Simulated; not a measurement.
InGaP2:
```
CELL_PARAMETERS angstrom
      1.99953     1.15443     6.56067
     -1.99953     1.15443     6.56067
      0.00000    -2.30886     6.56067
ATOMIC_POSITIONS crystal
  In 0.49930 0.49930 0.49930
  Ga 0.99995 0.99995 0.99995
  P  0.88063 0.88063 0.88063
  P  0.37014 0.37014 0.37014
```

x, y and z are the axes in which the lattice vectors are written.

Give the high-frequency dielectric tensor and the Born effective charge tensors of the independent atoms from DFPT, the unnamed program at the PBEsol level (PAW).


ε∞:
```
11.3  0.00  0.00
0.00  11.3  0.00
0.00  0.00  11.3
```
Z* of atom 1 (In), rows: field, columns: displacement, in e:
```
2.38  0.00  0.00
0.00  2.38  0.00
0.00  0.00  2.42
```
Z* of atom 2 (Ga), rows: field, columns: displacement, in e:
```
2.34  0.00  0.00
0.00  2.34  0.00
0.00  0.00  2.21
```
Z* of atom 3 (P), rows: field, columns: displacement, in e:
```
-2.28   0.00   0.00
 0.00  -2.28   0.00
 0.00   0.00  -2.66
```
Z* of atom 4 (P), rows: field, columns: displacement, in e:
```
-2.44   0.00   0.00
 0.00  -2.44   0.00
 0.00   0.00  -1.97
```


Space group R3m. The first step of the workflow began from a Materials Project structure, measured or hypothetical; the Crystallography Open Database copy checked does not list it. With In and Ga taken as one species the cell has the higher symmetry F-43m, so it may be an ordered model of a mixed-site phase. Whether it is the stable phase at ambient conditions was not checked. The cell was relaxed with PBEsol under the symmetry of its start; of distortions, only those at the zone centre were tested. Scalar-relativistic: spin–orbit coupling is off unless named, which matters more the heavier the elements.

Potentials: the later of the program's two PAW sets.
